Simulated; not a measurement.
As:
```xyz
4
Lattice="3.6778 0.0000 0.0000 0.0000 4.7751 0.0000 0.0000 0.0000 31.0000" Properties=species:S:1:pos:R:3 pbc="T T F"
As     0.0000     4.4307    16.6967
As     1.8389     2.0432    14.3033
As     1.8389     2.7319    16.6967
As     0.0000     0.3444    14.3033
```
Free-standing layer in the xy plane with vacuum along z and no interaction between images.

Relaxed with PBE. Special points in fractions of this cell's reciprocal vectors: Γ (0.000, 0.000, 0.000); X (0.500, 0.000, 0.000); S (0.500, 0.500, 0.000); Y (0.000, 0.500, 0.000).

Q: List the band energies nearest the valence-band maximum at these points for the unnamed program at the PBE with spin–orbit coupling level (PAW).

A: In eV from the valence-band maximum; about four levels below and three above (degenerate sets whole), none deeper than 8.9 eV; points with the same levels are listed once.

```
k                    below                above
-  -----------------------  -------------------
Γ  -1.09 -1.09 -0.08 -0.08  0.82 0.82 2.11 2.11
X  -1.78 -1.78 -1.78 -1.78  1.20 1.20 1.20 1.20
S  -1.38 -1.38 -1.26 -1.26  2.52 2.52 2.61 2.61
Y  -0.73 -0.73 -0.73 -0.73  1.50 1.50 1.50 1.50
```

Space group Pmna (non-polar puckered layer, black-phosphorus type). The layer was typed in or built on a layer type; whether it exists free-standing was not checked. The PBE relaxation kept the symmetry of its start; whether a distortion lowers the energy is not shown.

Potentials: the later of the program's two PAW sets.
